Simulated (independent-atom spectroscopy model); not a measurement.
Simulated without chemical shifts from Dirac-Slater cross sections, dipole angular factors and TPP-2M paths; analyser transmission is flat. The TPP-2M gap parameter is set to 0, which shortens the paths if the solid is an insulator. Listed are full shells bound by more than 14 eV, with kinetic energy above 150 eV and area above 1 % of the strongest (a doublet is listed only if both partners pass the cuts on binding and kinetic energy, and then whole if its stronger partner passes 1 %); Auger lines and the 2s levels of N, O and F are left out, and shallow levels are bands in real solids. Conditions: photon energy 1253.6 eV, 90° between source and analyser; density 8.595 g/cm³.

Q: Which composition gives this spectrum?

```
binding energy (eV)  relative intensity
               26.7                 8.7
               33.6                 4.0
               57.3                 4.5
              188.0                15.7
              196.3               100.0
              206.1                67.4
              284.2                14.8
              359.2                48.9
              412.4                19.1
              506.8                16.8
```

In this model the signal per atom, relative to the largest, is 1.00 for the peak at 196.3, 0.0784 for the peak at 188.0, 0.148 for the peak at 284.2.

A. LuB₂C₂
B. Lu₃BC₃
C. LuB₂C
D. Lu₄B₃C₄

A: C. Assignments: 26.7 Lu 5p3/2, 33.6 Lu 5p1/2, 57.3 Lu 5s, 188.0 B 1s, 196.3 Lu 4d5/2, 206.1 Lu 4d3/2, 284.2 C 1s, 359.2 Lu 4p3/2, 412.4 Lu 4p1/2, 506.8 Lu 4s. Intensity over signal per atom gives Lu 100.0/1.00 ≈ 100, B 15.7/0.0784 ≈ 200, C 14.8/0.148 ≈ 100, in the ratio 1 : 2 : 1.
